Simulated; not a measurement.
An input:

Input:
```yaml
crystal:
  lattice:
    - [4.7961304195, 0.0, 0.0]
    - [-2.3980652098, 4.1535707832, 0.0]
    - [0.0, 0.0, 6.5779163054]
  atoms:
    - { symbol: Nb, position: [0.5, 0.5, 0.6666666667] }
    - { symbol: Nb, position: [0.0, 0.5, 0.3333333333] }
    - { symbol: Nb, position: [0.5, 0.0, 0.0] }
    - { symbol: Si, position: [0.6834371149, 0.8417185575, 0.3333333333] }
    - { symbol: Si, position: [0.8417185575, 0.6834371149, 0.0] }
    - { symbol: Si, position: [0.1582814425, 0.8417185575, 0.6666666667] }
    - { symbol: Si, position: [0.3165628851, 0.1582814425, 0.3333333333] }
    - { symbol: Si, position: [0.1582814425, 0.3165628851, 0.0] }
    - { symbol: Si, position: [0.8417185575, 0.1582814425, 0.6666666667] }
kpoints:
  mp_grid: { grid: [10, 10, 6] }
  band_path:
    path:
      - [[0.0, 0.0, 0.0], [0.5, 0.0, 0.0], [0.3333333333, 0.3333333333, 0.0], [0.0, 0.0, 0.0], [0.0, 0.0, 0.5], [0.5, 0.0, 0.5], [0.3333333333, 0.3333333333, 0.5], [0.0, 0.0, 0.5]]  # Γ-M-K-Γ-A-L-H-A
      - [[0.5, 0.0, 0.5], [0.5, 0.0, 0.0]]  # L-M
      - [[0.3333333333, 0.3333333333, 0.5], [0.3333333333, 0.3333333333, 0.0]]  # H-K
    npoints: 12
hamiltonian:
  xc: r2scan
  pseudopotentials: { kind: paw }
scf:
  n_extra_bands: 18
  convergence: { dr2_threshold: 0.0000000001 }
  occupations: { method: gaussian, width: 0.05 }
checkpoint: { write: metal.run }
output:
  forces: true
  stress: true
  eigenvalues: true
  cutoff_correction: 700 eV
  dos:
    e_range: [-15.0, 12.0]
    de: 0.05
    nscf_kmesh: { grid: [15, 15, 10] }
    projected: { site_lists: { cell: [Nb, Si] } }
```

Problem. How many symmetry operations and irreducible k-points will the run report?

Solution. 12 operations, 56 of 600 k-points.

Problem. With a cutoff of 500 eV, how many plane waves at Γ?

Solution. 3305.

It took about 4 core-minutes (a rough figure) on shared server cores.

Space group P6_422. The workflow started from a Materials Project entry (that database holds measured and hypothetical structures alike); the Crystallography Open Database files this formula in space group No. 181, but the cells were not matched. Whether it is the stable phase at ambient conditions was not checked. The cell was relaxed with r²SCAN under the symmetry of its start; whether a distortion lowers the energy is not shown. The run is not spin-polarised.

Potentials: the later of the program's two PAW sets.

The program is a plane-wave DFT code.
